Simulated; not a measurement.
BeF₂:
```cif
data_Be3F6
_chemical_formula_sum 'Be3 F6'
_space_group_name_H-M_alt 'P3121'
_space_group_IT_number 152
_space_group_name_Hall 'P 31 2"'
_cell_length_a 4.75655
_cell_length_b 4.75655
_cell_length_c 5.20601
_cell_angle_alpha 90.000
_cell_angle_beta 90.000
_cell_angle_gamma 120.000
loop_
_atom_site_label
_atom_site_type_symbol
_atom_site_symmetry_multiplicity
_atom_site_Wyckoff_symbol
_atom_site_fract_x
_atom_site_fract_y
_atom_site_fract_z
_atom_site_occupancy
Be1 Be 3 a 0.53018 0.53018 0.00000 1
F1 F 6 c 0.41512 0.26791 0.21428 1
```

Relaxed with PBEsol.

Question: Give the optical modes at the zone centre with their infrared activity from DFPT, plane-wave PAW PBEsol.

Answer: Transverse frequencies, without the LO–TO term; a row sums one degenerate level.

```csv
ω (cm⁻¹),degeneracy,IR ((D/Å)²/amu),activity,symmetry
87,2,0.00,IR-inactive,E
147,1,0.00,IR-inactive,A1
183,2,0.05,IR,E
261,1,0.53,IR,A2
290,2,0.08,IR,E
302,1,0.00,IR-inactive,A1
351,1,0.00,IR-inactive,A1
368,2,6.11,IR,E
399,1,3.18,IR,A2
586,2,0.10,IR,E
750,2,57.75,IR,E
751,1,30.92,IR,A2
754,1,0.00,IR-inactive,A1
802,2,0.64,IR,E
810,1,0.03,IR,A2
862,2,2.20,IR,E
```

Question: How high does the top mode go among those that the LO–TO term moves?

Answer: 969 cm⁻¹ for q along x, 969 cm⁻¹ for q along y, 968 cm⁻¹ for q along z.

Space group P3_121. The first step of the workflow began from a Materials Project structure, measured or hypothetical; the Crystallography Open Database files this formula in space group No. 152, but the cells were not matched. Its standing as an ambient phase is unchecked. The cell was relaxed with PBEsol under the symmetry of its start; phonons on a q-mesh show no instability.

Potentials: the earlier of the program's two PAW sets. The files were generated under PBE; for other functionals the program regenerates the frozen cores, and for LDA and PBEsol the local potential too.
